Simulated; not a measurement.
Geometry optimisation: input, command and trajectory.

```yaml
crystal:
  lattice:
    - [6.6579221301, 0.0, 0.0]
    - [0.0, 6.6579221301, 0.0]
    - [0.0, 0.0, 5.6570939676]
  atoms:
    - { symbol: Tl, position: [0.1595429679, 0.6595429679, 0.0] }
    - { symbol: Tl, position: [0.8404570321, 0.6595429679, 0.5] }
    - { symbol: Tl, position: [0.8404570321, 0.3404570321, 0.0] }
    - { symbol: Tl, position: [0.1595429679, 0.3404570321, 0.5] }
    - { symbol: Tl, position: [0.6595429679, 0.1595429679, 0.5] }
    - { symbol: Tl, position: [0.3404570321, 0.1595429679, 0.0] }
    - { symbol: Tl, position: [0.3404570321, 0.8404570321, 0.5] }
    - { symbol: Tl, position: [0.6595429679, 0.8404570321, 0.0] }
    - { symbol: Pt, position: [0.0, 0.0, 0.25] }
    - { symbol: Pt, position: [0.0, 0.0, 0.75] }
    - { symbol: Pt, position: [0.5, 0.5, 0.75] }
    - { symbol: Pt, position: [0.5, 0.5, 0.25] }
basis:
  ecutwfc: 420
kpoints:
  mp_grid: { grid: [6, 6, 6] }
hamiltonian:
  xc: pbesol
scf:
  occupations: { method: gaussian, width: 0.1 }
output:
  forces: true
  stress: true
  eigenvalues: true
relax:
  adjacent_minimum: "off"
  f_tol: 0.008
  max_steps: 40
  cell: { stress_tol: 0.015, fix: [a, b, gamma] }
```

```bash
dft run input.yaml --threads 1 --pin off --max-ram 2560MiB --backend cpu --events-out ev --progress --plain --runs-dir out
```

The calculation used DFT PBEsol, scalar-relativistic, plane waves, PAW.

Of 5 frames 4 are shown, positions in Å and forces in eV/Å; the SCF threshold varies from step to step. Steps run on the plane waves of an earlier cell, with a Pulay correction in the pressure. The basis is chosen afresh for the last frame, the zero of the energies, and at times for earlier ones too; energy and pressure can step there, also at an unchanged geometry. Where two frames share a geometry here, they differ by under 2 meV/atom and 0.3 GPa.

```xyz
12
Lattice="6.6579 0.0000 0.0000 0.0000 6.6579 0.0000 0.0000 0.0000 5.6571" Properties=species:S:1:pos:R:3:forces:R:3 pbc="T T T" step=1 free_energy_over_end_meV_per_atom=0.99 pressure_GPa=4.01
Tl    1.0622    4.3912    0.0000   -0.0191   -0.0191    0.0000
Tl    5.5957    4.3912    2.8285    0.0191   -0.0191    0.0000
Tl    5.5957    2.2667    0.0000    0.0191    0.0191    0.0000
Tl    1.0622    2.2667    2.8285   -0.0191    0.0191    0.0000
Tl    4.3912    1.0622    2.8285   -0.0191   -0.0191    0.0000
Tl    2.2667    1.0622    0.0000    0.0191   -0.0191    0.0000
Tl    2.2667    5.5957    2.8285    0.0191    0.0191    0.0000
Tl    4.3912    5.5957    0.0000   -0.0191    0.0191    0.0000
Pt    0.0000    0.0000    1.4143    0.0000    0.0000    0.0000
Pt    0.0000    0.0000    4.2428    0.0000    0.0000    0.0000
Pt    3.3290    3.3290    4.2428    0.0000    0.0000    0.0000
Pt    3.3290    3.3290    1.4143    0.0000    0.0000    0.0000
12
Lattice="6.6579 0.0000 0.0000 0.0000 6.6579 0.0000 0.0000 0.0000 5.7680" Properties=species:S:1:pos:R:3:forces:R:3 pbc="T T T" step=2 free_energy_over_end_meV_per_atom=0.95 pressure_GPa=1.95
Tl    1.0615    4.3904    0.0000    0.0330    0.0330    0.0000
Tl    5.5964    4.3904    2.8840   -0.0330    0.0330    0.0000
Tl    5.5964    2.2675    0.0000   -0.0330   -0.0330    0.0000
Tl    1.0615    2.2675    2.8840    0.0330   -0.0330    0.0000
Tl    4.3904    1.0615    2.8840    0.0330    0.0330    0.0000
Tl    2.2675    1.0615    0.0000   -0.0330    0.0330    0.0000
Tl    2.2675    5.5964    2.8840   -0.0330   -0.0330    0.0000
Tl    4.3904    5.5964    0.0000    0.0330   -0.0330    0.0000
Pt    0.0000    0.0000    1.4420    0.0000    0.0000    0.0000
Pt    0.0000    0.0000    4.3260    0.0000    0.0000    0.0000
Pt    3.3290    3.3290    4.3260    0.0000    0.0000    0.0000
Pt    3.3290    3.3290    1.4420    0.0000    0.0000    0.0000
12
Lattice="6.6579 0.0000 0.0000 0.0000 6.6579 0.0000 0.0000 0.0000 5.7215" Properties=species:S:1:pos:R:3:forces:R:3 pbc="T T T" step=3 free_energy_over_end_meV_per_atom=0.10 pressure_GPa=2.79
Tl    1.0633    4.3923    0.0000    0.0005    0.0005    0.0000
Tl    5.5946    4.3923    2.8607   -0.0005    0.0005    0.0000
Tl    5.5946    2.2656    0.0000   -0.0005   -0.0005    0.0000
Tl    1.0633    2.2656    2.8607    0.0005   -0.0005    0.0000
Tl    4.3923    1.0633    2.8607    0.0005    0.0005    0.0000
Tl    2.2656    1.0633    0.0000   -0.0005    0.0005    0.0000
Tl    2.2656    5.5946    2.8607   -0.0005   -0.0005    0.0000
Tl    4.3923    5.5946    0.0000    0.0005   -0.0005    0.0000
Pt    0.0000    0.0000    1.4304    0.0000    0.0000    0.0000
Pt    0.0000    0.0000    4.2911    0.0000    0.0000    0.0000
Pt    3.3290    3.3290    4.2911    0.0000    0.0000    0.0000
Pt    3.3290    3.3290    1.4304    0.0000    0.0000    0.0000
12
Lattice="6.6579 0.0000 0.0000 0.0000 6.6579 0.0000 0.0000 0.0000 5.7146" Properties=species:S:1:pos:R:3:forces:R:3 pbc="T T T" step=5 free_energy_over_end_meV_per_atom=0.00 pressure_GPa=2.91
Tl    1.0630    4.3920    0.0000   -0.0003   -0.0003    0.0000
Tl    5.5949    4.3920    2.8573    0.0003   -0.0003    0.0000
Tl    5.5949    2.2660    0.0000    0.0003    0.0003    0.0000
Tl    1.0630    2.2660    2.8573   -0.0003    0.0003    0.0000
Tl    4.3920    1.0630    2.8573   -0.0003   -0.0003    0.0000
Tl    2.2660    1.0630    0.0000    0.0003   -0.0003    0.0000
Tl    2.2660    5.5949    2.8573    0.0003    0.0003    0.0000
Tl    4.3920    5.5949    0.0000   -0.0003    0.0003    0.0000
Pt    0.0000    0.0000    1.4287    0.0000    0.0000    0.0000
Pt    0.0000    0.0000    4.2860    0.0000    0.0000    0.0000
Pt    3.3290    3.3290    4.2860    0.0000    0.0000    0.0000
Pt    3.3290    3.3290    1.4287    0.0000    0.0000    0.0000
```

Time: 4.4 min on 1 thread of Intel(R) Xeon(R) Platinum 8259CL CPU @ 2.50GHz (Skylake/Cascade Lake) (shared host), peak memory 1.1 GiB.

Spin–orbit coupling is left out, which can shift energies with elements as heavy as these.